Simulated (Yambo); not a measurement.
Yambo run on NaMgF₃ (space group Cmcm, No. 63). The wavefunctions are PBEsol (Quantum ESPRESSO, PseudoDojo norm-conserving, 88 Ry, scalar-relativistic) ones on a 4×4×2 mesh (40 occupied bands); a = 5.1697 Å, b = 5.1697 Å, c = 7.2911 Å, α = 90.00°, β = 90.00°, γ = 146.59°.

Yambo input:

```
rim_cut
HF_and_locXC
RandQpts= 1000000
RandGvec= 1 Ry
EXXRLvcs= 88 Ry
VXCRLvcs= 352 Ry
% QPkrange
 1 | 1 | 40 | 41 |
 2 | 2 | 40 | 41 |
 5 | 5 | 40 | 41 |
 6 | 6 | 40 | 41 |
 13 | 13 | 40 | 41 |
 14 | 14 | 40 | 41 |
%
```

k points by index: 1 = Γ, 2 = (0, 0, -0.5), 5 = (0, -0.5, 0), 6 = (0, -0.5, -0.5), 13 = (-0.5, -0.5, 0), 14 = (-0.5, -0.5, -0.5).

Resulting energies as the program prints them:

```
#    K-point    Band    Eo [eV]    Ehf [eV]    Vxc [eV]    Vnlxc [eV]
#
    1    40    0.000000    -7.879824    -22.81727    -30.69710
    1    41    6.952430    11.60480    -11.22203    -6.569657
    2    40    -0.212039    -8.077229    -22.68415    -30.54934
    2    41    8.079677    12.80093    -12.25178    -7.530521
    5    40    -0.270800    -8.313977    -22.22886    -30.27204
    5    41    11.92269    17.21695    -11.13538    -5.841129
    6    40    -0.096060    -8.099586    -22.50278    -30.50630
    6    41    12.02493    17.42644    -11.76733    -6.365818
    13    40    -0.075631    -7.948482    -22.80023    -30.67308
    13    41    9.062603    14.10917    -12.87030    -7.823735
    14    40    -0.235611    -8.211011    -22.34749    -30.32289
    14    41    9.701840    14.69866    -12.65323    -7.656408
```
Exchange alone, without screening.

Geometry of the Materials Project entry, not relaxed at this level.

The structure is a Materials Project entry; no match was found in the copy of COD used, and its stability was not checked.
